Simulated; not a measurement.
In$_{2}$O$_{3}$:
```yaml
crystal:
  lattice:
    - [3.37619, 0.00000, 0.00000]
    - [-1.68810, 2.92387, 0.00000]
    - [0.00000, 0.00000, 36.00000]
  atoms:
    - { symbol: O, position: [0.66667, 0.33333, 0.43311] }
    - { symbol: In, position: [0.00000, 0.00000, 0.45344] }
    - { symbol: O, position: [0.00000, 0.00000, 0.50889] }
    - { symbol: In, position: [0.33333, 0.66667, 0.54594] }
    - { symbol: O, position: [0.66667, 0.33333, 0.56689] }
```
Free-standing layer in the xy plane with vacuum along z and no interaction between images.

Relaxed with r²SCAN+D4. Special points in fractions of this cell's reciprocal vectors: Γ (0.000, 0.000, 0.000); M (0.500, 0.000, 0.000); K (0.333, 0.333, 0.000).

### Question
List the band energies nearest the valence-band maximum at these points for DFT-r²SCAN+D4 with PAW potentials.

### Answer
In eV from the valence-band maximum; about four levels below and three above (degenerate sets whole), none deeper than 8.9 eV; … stands for higher levels left out; points with the same levels are listed once.

```tsv
k	below	above
Γ	-1.04 -1.04 -0.88 -0.08 -0.08	0.69 3.56 …
M	-2.05 -1.87 -0.28 -0.11	4.45 5.09 …
K	-2.27 -1.90 -1.06 0.00	…
```

Space group P3m1 (polar In2Se3 (zinc-blende-like)-type). The layer was typed in or built on a layer type; whether it exists free-standing was not checked. Symmetry was held in the r²SCAN+D4 relaxation; its stability against distortions is not shown here. Scalar-relativistic: spin–orbit coupling is off unless named, which matters more the heavier the elements.

Potentials: the later of the program's two PAW sets.
